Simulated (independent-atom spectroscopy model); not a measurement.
Calculated by the mixture rule from the Elam, Ravel and Sieber tables (narrow beam). Densities come from database cells, mostly DFT-relaxed, and some compounds are hypothetical. Photon energy 661.7 keV.

Problem. Which material comes closest to a target of 18 for narrow-beam half-value layer (mm)?
A. Gd₃SiCuSe₇ (6.569 g/cm³)
B. SrNiGe₂ (6.134 g/cm³)
C. Ba₂CaEr₃Ni₂O₁₀ (7.411 g/cm³)
D. Ba₆Ga₅N (5.121 g/cm³)
E. SmTl (10.485 g/cm³)

Solution. D. The values are SmTl 6.73; Ba₂CaEr₃Ni₂O₁₀ 11.3; Gd₃SiCuSe₇ 13.8; SrNiGe₂ 15.7; Ba₆Ga₅N 17.9.
